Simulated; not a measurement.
The relaxed structure here is a generated cell of Si2Ni: the first start was made by placing the elements on the sites of a structure type, and the end was not matched to a known phase here, so it may be hypothetical. Known forms of Si2Ni include space group No. 225.

One stationary structure of Si2Ni. Computed with PBEsol (plane waves to 420 eV, PAW, scalar-relativistic).

```xyz
9
Lattice="4.9366 0.0000 0.0000 -2.4683 4.2752 0.0000 0.0000 0.0000 5.5508" Properties=species:S:1:pos:R:3 pbc="T T T"
Ni     1.9496     0.0000     1.8503
Ni    -0.9748     1.6884     3.7005
Ni     1.4935     2.5868     0.0000
Si     0.1931     1.5710     1.6658
Si     1.0112     3.6569     3.5160
Si    -1.2043     3.3225     5.3663
Si     2.6614     2.7042     2.0347
Si     1.2640     0.9527     3.8850
Si     3.4795     0.6183     0.1845
```

**Question.** Find the space group and the Wyckoff positions (tolerance 0.01 Å).

**Answer.** Space group P3₁21 (No. 152); a = b = 4.937 Å, c = 5.551 Å, α = β = 90.00°, γ = 120.00°

| atom | site | symmetry | x | y | z |
|---|---|---|---|---|---|
| Ni | 3a | .2. | 0.6051 | 0.6051 | 0.0000 |
| Si | 6c | 1 | 0.2229 | 0.3675 | 0.3001 |

**Question.** Give the shortest distances between elements (the closest pairs, up to four, under 3.6 Å).

**Answer.** Ni–Si 2.34 Å; Si–Si 2.41 Å; Ni–Ni 3.21 Å.

```json
{
 "volume_per_atom": "13.02 Å³",
 "band_gap": "no gap (metallic)",
 "Density of states at the Fermi level": "about 0.52 states/eV/atom (0.05 eV Fermi–Dirac broadening, 11×11×9 k-mesh)",
 "magnetic_moment": "zero (the starting moments vanished)"
}
```

No spin polarisation in the result: the starting moments vanished. A magnetic state may lie lower.

The run could not lower the symmetry of its start; a shaken copy of this end point relaxes with PBEsol to P1 (No. 1), 0.19 eV/atom lower.
